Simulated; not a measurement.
# Is this Co₃Si₄Ru stable against decomposition?

Theory: DFT PBE, scalar-relativistic, plane waves, PAW. All cells share a 420 eV cutoff and Γ-centred k meshes spaced at most about 0.3 Å⁻¹ (about 0.25 or finer for metals, 2π included). Spin is collinear in cells that carry moments; the others ran without spin or lost their moments.

Formation energies are uncorrected and refer to the elements' standard structures at the same level.

Temperature and zero-point effects are left out. Another magnetic order may lie lower.

The competitors are the elements and 13 reference phases of this chemical system (from databases or known types, among them Co2Si, Co3Ru, Co3Si, Co4Ru, CoRu, CoSi, CoSi2, CoSi3), relaxed at the same level; other known phases may be missing.

The candidate was reached from: Ru/Co ordered on a cell of SiRu.

```
Si Co Ru
1.0
    -2.83953    2.83953    2.83953
     2.83953   -2.83953    2.83953
     2.83953    2.83953   -2.83953
Si Co Ru
4 3 1
Direct
  0.00000 0.50000 0.00000
  0.50000 0.50000 0.50000
  0.00000 0.00000 0.50000
  0.50000 0.00000 0.00000
  0.50000 0.00000 0.50000
  0.50000 0.50000 0.00000
  0.00000 0.50000 0.50000
  0.00000 0.00000 0.00000
```

The lowest competing mixture at this composition:

```json
{"phase": "CoSi", "space group": "P2_13 (No. 198)", "source": "Materials Project", "share of atoms": "0.7500", "ΔE_f (eV/atom)": "-0.606"}
{"phase": "SiRu", "space group": "P2_13 (No. 198)", "source": "Materials Project", "share of atoms": "0.2500", "ΔE_f (eV/atom)": "-0.633"}
```

**Question.** What are the hull's energy here, the candidate's formation energy and its margin?

**Answer.** The hull lies at -0.613 eV/atom, the weighted sum of the last column. The candidate has -0.397 eV/atom, which is 0.22 eV/atom above it. The candidate matches no cell in the subsets of the Crystallography Open Database and the Materials Project at hand. A phase this far over the hull is unlikely to be made. It carries parallel moments up to 0.7 μB.
